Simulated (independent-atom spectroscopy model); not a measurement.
Zn: neutron scattering length density

Material: Zn, density 7.138 g/cm³ (from a cell in the Crystallography Open Database). Calculated from tabulated bound coherent scattering lengths (real part) and cross sections, with absorption scaled as 1/v; nuclear scattering only.

Input settings:

```yaml
task: "neutron"
elements: ["Zn"]
counts: [1]
density: 7.138   # g/cm^3
wavelength: 1.798   # A
hydrogen: "none present"
```

Wavelength 1.798 Å.

```
Scattering length density                                : 3.73 × 10⁻⁶ Å⁻²
Critical q                                               : 0.0137 Å⁻¹
Absorption coefficient                                   : 0.0730 cm⁻¹
Incoherent coefficient                                   : 0.00506 cm⁻¹
N × coherent cross section (no crystal structure)        : 0.267 cm⁻¹
1/e length, absorption and incoherent                    : 128 mm
X-ray scattering length density at Cu Kα (rₑNΣf₁, Henke) : 52.7 × 10⁻⁶ Å⁻²
```
